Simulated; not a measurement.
An input:

Input:
```yaml
crystal:
  lattice:
    - [8.4335085614, 0.0, 0.0]
    - [0.0, 4.1672042067, 0.0]
    - [-0.0090110792, 0.0, 8.3443325818]
  atoms:
    - { symbol: La, position: [0.7239498824, 0.7727655245, 0.8732103373] }
    - { symbol: La, position: [0.2760501176, 0.2272344755, 0.1267896627] }
    - { symbol: La, position: [0.2760501176, 0.2727655245, 0.6267896627] }
    - { symbol: La, position: [0.7239498824, 0.7272344755, 0.3732103373] }
    - { symbol: Se, position: [0.9987844978, 0.3118140931, 0.8811925377] }
    - { symbol: Se, position: [0.0012155022, 0.6881859069, 0.1188074623] }
    - { symbol: Se, position: [0.0012155022, 0.8118140931, 0.6188074623] }
    - { symbol: Se, position: [0.9987844978, 0.1881859069, 0.3811925377] }
    - { symbol: Se, position: [0.6358332857, 0.2439525304, 0.1249687482] }
    - { symbol: Se, position: [0.3641667143, 0.7560474696, 0.8750312518] }
    - { symbol: Se, position: [0.3641667143, 0.7439525304, 0.3750312518] }
    - { symbol: Se, position: [0.6358332857, 0.2560474696, 0.6249687482] }
kpoints:
  mp_grid: { grid: [5, 10, 5] }
  band_path:
    path:
      - [[0.0, 0.0, 0.0], [0.0, 0.5, 0.0], [0.0, 0.5, 0.5], [0.0, 0.0, 0.5], [0.0, 0.0, 0.0], [-0.5, 0.0, 0.5], [-0.5, 0.5, 0.5], [0.0, 0.5, 0.0], [-0.5, 0.5, 0.0], [-0.5, 0.0, 0.0], [0.0, 0.0, 0.0]]  # Γ-Z-D-B-Γ-A-E-Z-C_2-Y_2-Γ
    npoints: 11
basis: { xc_grid: 2 }
hamiltonian:
  xc: lda
  pseudopotentials: { kind: paw }
scf:
  n_extra_bands: 24
  convergence: { dr2_threshold: 0.0000000001 }
  occupations: { method: gaussian, width: 0.05 }
checkpoint: { write: metal.run }
output:
  forces: true
  stress: true
  eigenvalues: true
  cutoff_correction: 700 eV
  dos:
    e_range: [-15.0, 12.0]
    de: 0.05
    nscf_kmesh: { grid: [8, 15, 8] }
    projected: { site_lists: { cell: [La, Se] } }
```

How many symmetry operations and irreducible k-points will the run report?

4 operations, 78 of 250 k-points.

With a cutoff of 420 eV, how many plane waves at Γ?

5695.

It took around 18 core-minutes (rough) on shared server cores.

Space group P2_1/c. The first step of the workflow began from a Materials Project structure, measured or hypothetical; the Crystallography Open Database copy checked does not list it. Its standing as an ambient phase is unchecked. The cell was relaxed with LDA under the symmetry of its start; its stability against distortions is not shown here. A small band overlap can be real or an error of a semilocal functional. Scalar-relativistic: spin–orbit coupling is off unless named, which matters more the heavier the elements.

Potentials: the later of the program's two PAW sets.

The program is a plane-wave DFT code.
